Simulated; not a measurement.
**RaH3 (BiF3-type structure)**

The computed numbers are results of LDA, scalar-relativistic (no spin polarisation) in a plane-wave PAW code at 600 eV, 8×8×8 k-mesh, Gaussian smearing of 0.05 eV. The datasets are the program's generated set soft_2.

```cif
data_structure
_symmetry_space_group_name_H-M 'P 1'
_symmetry_Int_Tables_number 1
_cell_length_a 4.5066
_cell_length_b 4.5066
_cell_length_c 4.5066
_cell_angle_alpha 60.000
_cell_angle_beta 60.000
_cell_angle_gamma 60.000
_cell_volume 64.72
loop_
_atom_site_label
_atom_site_type_symbol
_atom_site_fract_x
_atom_site_fract_y
_atom_site_fract_z
_atom_site_occupancy
Ra1 Ra 0.00000 0.00000 0.00000 1
H1 H 0.50000 0.50000 0.50000 1
H2 H 0.25000 0.25000 0.25000 1
H3 H 0.75000 0.75000 0.75000 1
```

The start was a prototype's sites filled with these elements, not a measured cell.

At this volume the pressure is -3.8 GPa, so the search was stopped short, and this level's equilibrium lies at a smaller volume.

* Space group: Fm-3m (No. 225)
* Volume: 16.18 Å³/atom
* Band gap: zero (metallic)
* Density of states at the Fermi level: 0.55 states/(eV·atom)

With 23 valence electrons in the calculation's cell and no magnetic order, the bands, two electrons each, can't all be full or empty: band theory demands a metal. A formal count (Ra²⁺, H⁻) falls 1 electron a formula unit short of closing the anions' shells, so the anion bands keep holes, which fits the metal found.

For elements this heavy, spin–orbit coupling would shift levels and gaps; it isn't included here. Spin polarisation wasn't tried.

Timing: the LDA single point behind this (4 atoms in its input) took 6.8 s on 4 threads (processor not recorded). The program was a development build.
